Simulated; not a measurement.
Input file for the program:

Input:
```yaml
crystal:
  lattice:
    - [0.0, 3.0025, 3.0025]
    - [3.0025, 0.0, 3.0025]
    - [3.0025, 3.0025, 0.0]
  atoms:
    - { symbol: Li, position: [0.25, 0.25, 0.25] }
    - { symbol: Li, position: [0.75, 0.75, 0.75] }
    - { symbol: Se, position: [0.0, 0.0, 0.0] }
kpoints:
  mp_grid: { grid: [7, 7, 7] }
basis: { xc_grid: 2 }
hamiltonian:
  xc: pbe
  pseudopotentials: { kind: paw }
scf:
  occupations: { method: gaussian, width: 0.05 }
relax:
  f_tol: 0.02
  max_steps: 150
  cell: {}
output: { eigenvalues: true }
```

Output (shortened):

```
Pseudopotential: Li, paw, valence charge 3
Pseudopotential: Se, paw, valence charge 16
Functional definition: PBE
Crystal: 3 atoms, lattice volume = 54.135 Å³
Basis set: ecut = 420 eV, 1067 PW (Γ), exchange–correlation on 60×60×60 points (8 copies of the dense FFT grid, shifted against one another)
Bands: 15, of which v1, the nominal top of the filled ones, is band 11 counted from 1 (10 counted from 0)
Symmetry: 48 space group operations
Space group: Fm-3m (ITA 225), of the structure as read, at distance tolerance 3.8e-5 Å
k-points: 20 of 343
SCF iter   1: F=—  HF=-5882.266128 eV  |F-HF|=—  |Δ(HF+E_count)|=         —  Δρ=4.30e-4  dr2=9.83e-5  ethr=1.77e-3  ⟨swp⟩=5.2  Hψ=1365  notcnv=0
preconditioner: auto → none
SCF iter   2: F=—  HF=-5882.266106 eV  |F-HF|=—  |Δ(HF+E_count)|=   2.20e-5  Δρ=3.56e-4  dr2=1.14e-4  ethr=4.47e-7  ⟨swp⟩=2.0  Hψ=680  notcnv=0
SCF iter   3: F=—  HF=-5882.266072 eV  |F-HF|=—  |Δ(HF+E_count)|=   3.40e-5  Δρ=1.71e-4  dr2=2.27e-5  ethr=4.47e-7  ⟨swp⟩=2.9  Hψ=500  notcnv=0
SCF iter   4: F=—  HF=-5882.266078 eV  |F-HF|=—  |Δ(HF+E_count)|=   5.37e-6  Δρ=6.93e-5  dr2=3.97e-6  ethr=1.03e-7  ⟨swp⟩=2.0  Hψ=520  notcnv=0
SCF iter   5: F=—  HF=-5882.266076 eV  |F-HF|=—  |Δ(HF+E_count)|=   1.32e-6  Δρ=3.25e-5  dr2=8.65e-7  ethr=1.81e-8  ⟨swp⟩=2.2  Hψ=389  notcnv=0
SCF iter   6: F=—  HF=-5882.266076 eV  |F-HF|=—  |Δ(HF+E_count)|=   3.46e-7  Δρ=1.39e-5  dr2=1.61e-7  ethr=3.93e-9  ⟨swp⟩=2.1  Hψ=395  notcnv=0
SCF iter   7: F=-5882.266076 eV  HF=-5882.266076 eV  |F-HF|=1.11e-8  |Δ(HF+E_count)|=   7.29e-8  Δρ=3.40e-6  dr2=9.73e-9  ethr=4.55e-10  ⟨swp⟩=4.1  Hψ=980  notcnv=0
SCF 1 converged in 7 iterations: F = -5882.266076 eV  dr2 = 9.73e-9
relax step   1: F+E_penalty+E_count = -5882.26607601 eV  Δ(F+E_penalty+E_count) = +0.000e0 eV  max|allowed force component| = 8.095e-18 eV/Å  Δτ_max = 0.0000 Å  P = +0.024 GPa  Ω = 54.135 Å³  (7 SCF iters, dr2 threshold 1.00e-7 eV, accepted)
Crystal: 3 atoms, lattice volume = 54.135 Å³
iter 1 solved again at ethr=3.54e-7 eV; its pass at ethr=3.10e-3 eV (dr2=7.80e-5 eV) is discarded
SCF iter   1: F=—  HF=-5882.266070 eV  |F-HF|=—  |Δ(HF+E_count)|=         —  Δρ=2.96e-6  dr2=4.41e-9  ethr=3.54e-7  ⟨swp⟩=2.0  Hψ=2050  notcnv=0
preconditioner: auto → none
SCF iter   2: F=—  HF=-5882.266076 eV  |F-HF|=—  |Δ(HF+E_count)|=   5.75e-6  Δρ=1.35e-6  dr2=1.01e-9  ethr=2.01e-11  ⟨swp⟩=2.8  Hψ=551  notcnv=0
SCF iter   3: F=—  HF=-5882.266076 eV  |F-HF|=—  |Δ(HF+E_count)|=  2.88e-10  Δρ=4.87e-7  dr2=9.30e-11  ethr=4.58e-12  ⟨swp⟩=2.0  Hψ=376  notcnv=0
SCF iter   4: F=—  HF=-5882.266076 eV  |F-HF|=—  |Δ(HF+E_count)|=  1.29e-10  Δρ=3.17e-7  dr2=4.34e-11  ethr=1.00e-12  ⟨swp⟩=5.0  Hψ=1174  notcnv=0
SCF iter   5: F=-5882.266076 eV  HF=-5882.266076 eV  |F-HF|=3.64e-12  |Δ(HF+E_count)|=  6.00e-11  Δρ=4.91e-8  dr2=1.76e-12  ethr=1.00e-12  ⟨swp⟩=5.0  Hψ=1111  notcnv=0
SCF 2 converged in 5 iterations: F = -5882.266076 eV  dr2 = 1.76e-12
relax step   2: F+E_penalty+E_count = -5882.26607601 eV  Δ(F+E_penalty+E_count) = -5.916e-9 eV  max|allowed force component| = 2.621e-17 eV/Å  Δτ_max = 0.0000 Å  P = +0.024 GPa  Ω = 54.135 Å³  stress off target by 2.36e-2 GPa  SCF on the basis re-selected at …
basis re-selected at this cell: Δ(F+E_penalty+E_count) = -5.916e-9 eV, ΔP = +0.000 GPa vs the last step
the relaxation is at rest under the 48 symmetry operations that the run kept from its start: a minimum is not shown …
SCF converged after 5 iterations
Stability not checked: this state was not tested for a lower state beside it, because too few of the mixer's solves of this state at the end of the SCF gave a …
Free energy (F): -5882.266076 eV
Harris-Foulkes:  -5882.266076 eV  (|F-HF|=3.64e-12)
Internal energy: -5882.266076 eV  (E = F + TS)
E sigma→0 (E₀):  -5882.266076 eV
Fermi energy:    4.962737 eV
--- Per-component energies (eV) ---
  E_band       = -590.155407
  E_kinetic    = 164.181868
  E_local      = -3020.246069  (includes V_loc(G=0)·N_el)
  E_nonlocal   = -662.863405
  E_hartree    = 1431.107800
  E_xc         = -127.118423
  E_vxc        = -127.768096  (∫ρ·V_xc dr)
  E_paw        = -1952.991340  (= ΣΔE_a)
  E_vpaw       = 194.325062  (= ΣTr[D̂ρ^β])
  E_aug_tail   = -0.000435  (compensation charges beyond the density's cutoff)
  E_ewald      = -1714.336072
  E_smearing   =  0.000000  (= −TS)
  E_closure    = 0.000000  (closes the sum)
  Σ components = -5882.266076   (vs F -5882.266076, Δ=0.00e0)
  [band-id]    e_kinetic+e_local+e_nonlocal+2·e_hartree+e_vxc+e_vpaw+e_augmentation_tail = -590.155475   (vs E_band -590.155407, Δ=-6.81e-5)
--- Forces (eV/Å), atoms counted from 1 ---
  atom   1  Li     0.00000000     0.00000000     0.00000000
  atom   2  Li     0.00000000     0.00000000     0.00000000
  atom   3  Se     0.00000000     0.00000000     0.00000000
  max |Σ_I F_I| component: 7.40e-17 eV/Å
--- Stress (GPa, compression-positive) ---
        0.023625       0.000000       0.000000
        0.000000       0.023625       0.000000
        0.000000       0.000000       0.023625
  P = ⅓ Tr σ = 0.0236 GPa (0.236 kbar)
--- Band table (eV; the first three rows and the last of 20) ---
  k-point 0: bands = ["-42.1802", "-42.1802", "-42.1802", "-42.1760", "-42.1760", "-41.2930", "-41.2692", "-7.9867", "3.4058", "3.4058", "3.4058", "6.7862", "9.0342", "9.0342", "9.0342"]
  k-point 1: bands = ["-42.1804", "-42.1802", "-42.1802", "-42.1760", "-42.1760", "-41.2918", "-41.2702", "-7.9243", "2.5994", "3.2890", "3.2890", "7.3811", "9.3198", "9.3198", "9.5026"]
  k-point 2: bands = ["-42.1808", "-42.1801", "-42.1801", "-42.1760", "-42.1760", "-41.2882", "-41.2729", "-7.7747", "1.3689", "3.0606", "3.0606", "8.0735", "9.5826", "9.5826", "10.5517"]
  k-point 19: bands = ["-42.1809", "-42.1806", "-42.1800", "-42.1760", "-42.1760", "-41.2805", "-41.2793", "-7.5163", "1.3052", "1.4585", "2.0310", "8.2773", "10.0721", "11.3407", "11.9100"]
--- Relaxed structure (1 steps of the walk, 1 accepted, 1 SCFs on fresh bases) ---
  F+E_penalty+E_count = -5882.26607601 eV   max|allowed force component| = 2.621e-17 eV/Å   (the final SCF, on the basis selected at the relaxed cell)
  cell:  # Å, volume = 54.1351 Å³
    - [0.0, 3.0025, 3.0025]
    - [3.0025, 0.0, 3.0025]
    - [3.0025, 3.0025, 0.0]
  atoms:
    - { symbol: Li, position: [0.25, 0.25, 0.25] }
    - { symbol: Li, position: [0.75, 0.75, 0.75] }
    - { symbol: Se, position: [0.0, 0.0, 0.0] }
```

Cost: roughly 4 core-seconds on shared cores.

The cell was relaxed with PBE under the symmetry of its start. Scalar-relativistic: spin–orbit coupling is off unless named, which matters more the heavier the elements.

Potentials: the later of the program's two PAW sets.

The program is a plane-wave DFT code.
